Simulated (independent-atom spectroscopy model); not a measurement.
k-ratios are calculated against notional pure-element standards by Monte Carlo with 8000 tracks; absorption is included, secondary fluorescence is not, and H to Be give no line.

Q: At 20 keV and take-off angle 40° a compound of density 9.337 g/cm³ gives the k-ratios Ho Lα 0.279, Cd Lα 0.181, Cu Kα 0.503. It holds only these elements. What is its simplest formula?

A: The composition follows by iterating the matrix correction: HoCdCu₄, with mass fractions Ho 31.0 %, Cd 21.1 %, Cu 47.8 %. The matrix corrections, mass fraction over k-ratio, are Ho 1.11, Cd 1.17, Cu 0.95; the escaping fractions of the generated X-rays are Ho 0.94, Cd 0.73, Cu 0.96.

Run: 0.61 s of CPU time on 1 thread of Intel(R) Xeon(R) Processor @ 2.60GHz (shared host), peak memory 0.87 GiB. The time includes the standards where they had not yet been cached.
